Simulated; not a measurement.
Si$_{2}$Ni:
```xyz
3
Lattice="4.2105 0.0000 0.0000 -2.1052 3.6464 0.0000 0.0000 0.0000 2.4620" Properties=species:S:1:pos:R:3 pbc="T T T"
Ni     0.0000     0.0000     0.0000
Si     0.0000     2.4309     1.2310
Si     2.1052     1.2155     1.2310
```

Relaxed with r²SCAN+D4. Special points in fractions of this cell's reciprocal vectors: Γ (0.000, 0.000, 0.000); M (0.500, 0.000, 0.000); K (0.333, 0.333, 0.000); A (0.000, 0.000, 0.500); L (0.500, 0.000, 0.500); H (0.333, 0.333, 0.500).

Problem. List the band energies nearest the Fermi level at these points for r²SCAN+D4 (plane waves, PAW).

Solution. In eV from the Fermi level; about four levels below and three above (degenerate sets whole), none deeper than 8.9 eV; points with the same levels are listed once.

```
k                      below                above
---  -----------------------  -------------------
Γ ↑  -1.10 -1.10 -0.19 -0.19       2.88 8.63 9.92
M ↑  -2.47 -1.16 -1.11 -0.70       4.48 5.49 5.49
K ↑  -2.59 -2.59 -1.14 -1.14       1.76 1.77 1.77
A ↑  -0.54 -0.54 -0.54 -0.16       3.55 5.17 5.17
L ↑  -1.79 -1.74 -1.07 -0.10       0.57 1.09 1.79
H ↑  -1.47 -1.47 -1.27 -1.27  1.70 5.07 6.98 6.98
Γ ↓  -1.02 -1.02 -0.10 -0.10       2.93 8.66 9.96
M ↓  -2.40 -1.08 -1.03 -0.61       4.50 5.50 5.54
K ↓  -2.53 -2.53 -1.06 -1.06       1.80 1.82 1.82
A ↓  -0.50 -0.50 -0.50 -0.01       3.58 5.19 5.19
L ↓  -4.29 -1.70 -1.66 -0.99       0.02 0.64 1.10
H ↓  -1.38 -1.38 -1.20 -1.20  1.77 5.11 6.99 6.99
```

Space group P6/mmm. The cell is a constructed one: a structure type filled with these elements; neither database checked (COD, Materials Project) lists it. It is not the phase usual at ambient conditions (space group No. 225). The cell was relaxed with r²SCAN+D4 under the symmetry of its start; its stability against distortions is not shown here. The run is spin-polarised and ended weakly ferromagnetic, with a small moment of about 0.09 μB per cell, so the two spins' levels differ slightly. The cell computed holds one magnetic atom, so no antiferromagnetic order was within reach. Other orbital occupations within this spin state were not tried.

Potentials: the earlier of the program's two PAW sets.
